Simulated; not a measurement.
Ag (A15 (β-W type), space group No. 223) at seven volumes, the unnamed program at the PBEsol level (PAW), scaled uniformly. One row is withheld.

```csv
V (Å³/atom),P (GPa)
15.650,13.55
16.166,?
16.682,3.65
17.198,0.00
17.714,-2.99
18.230,-5.43
18.746,-7.42
```

Question: Fit the shown pressures and predict the withheld one.

Answer: P = (3/2)B₀(x^(7/2) − x^(5/2))[1 + (3/4)(B′ − 4)(x − 1)] with x = (V₀/V)^(2/3). Least squares on the six rows gives V₀ = 17.198 Å³/atom, B₀ = 110 GPa, B′ = 5.68. At V = 16.166, x = 1.0421 and P = 8.11 GPa. The run itself gave 8.11 GPa.

Space group Pm-3n (A15 (β-W type)). The start of the workflow was typed in or built on a structure type; neither database checked (COD, Materials Project) lists it. It is not the phase usual at ambient conditions (space group No. 225). Symmetry was held in the PBEsol relaxation. At this level the phase is mechanically unstable. No spin polarisation was allowed.

Potentials: the earlier of the program's two PAW sets. The files were generated under PBE; for other functionals the program regenerates the frozen cores, and for LDA and PBEsol the local potential too.
